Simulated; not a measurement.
TiPbO₃ (tetragonal-perovskite type, space group P4mm)

```yaml
crystal:
  lattice:
    - [3.86044, 0.00000, 0.00000]
    - [0.00000, 3.86044, 0.00000]
    - [0.00000, 0.00000, 4.26010]
  atoms:
    - { symbol: Ti, position: [0.50000, 0.50000, 0.46587] }
    - { symbol: Pb, position: [0.00000, 0.00000, 0.00599] }
    - { symbol: O, position: [0.50000, 0.50000, 0.87936] }
    - { symbol: O, position: [0.50000, 0.00000, 0.37739] }
    - { symbol: O, position: [0.00000, 0.50000, 0.37739] }
```

The slice is a (010) plane (indices of the conventional cell) through the point (0.500, 0.500, 0.879) (fractional), spanned by u = [100] and v = [001] in vectors of this cell: u (3.86 Å) and v (4.26 Å, at 90° to u). It covers one period; positions are fractions (u, v).

Method: PBEsol (plane waves to 420 eV, PAW, scalar-relativistic). k mesh 9×9×8. Inside the PAW spheres the values are not all-electron values, and peaks at nuclei hang on which shells count as valence. Spin-orbit coupling is left out, though Pb is heavy. TiPbO3 is run without spin polarisation. TiPbO3 was relaxed with its symmetry unable to fall.

Task: Around which element is the density of the highest valence band (whole band, smooth part) largest on this plane?

Result: O. Mean over a disc round each atom, of radius 0.45 times the shortest bond: O 0.086, Ti 0.006 e/Å³.

Task: Around which element is the density of the lowest conduction band (whole band as if filled, smooth part) largest on this plane?

Result: Ti. Mean over a disc round each atom, of radius 0.45 times the shortest bond: Ti 0.053, O 0.012 e/Å³.

Task: What is the ELF at the density minimum of the shortest Ti–O line in this plane (1.76 Å)?

Result: 0.35.

Task: Sketch the valence electron density on this plane as a map.

Result: 
```
|997643100000134679|
|887542100000124578|
|765432100000123456|
|655432111111123455|
|765432222322223456|
|887533344444333578|
|998744456665444789|
|999754567876545799|
|999755688988655799|
|998655689998655689|
|876545689998654567|
|654334578887543345|
|332223456665432223|
|222222344444322222|
|332211223332211223|
|444321111211112344|
|665432111111123456|
|886532100000123568|
|987642100000124678|
|998643100000134689|
```
Scale: ten equal steps from -1.40 (start of '0') to 1.00 (end of '9'), in the order '0123456789'. Values: log₁₀ of the valence density in e/Å³. The map has 18 points along u (one character each, u = 0 at the left) and 20 along v (v = 0 in the bottom row). The scale is logarithmic, as a density can span decades between atoms and voids.
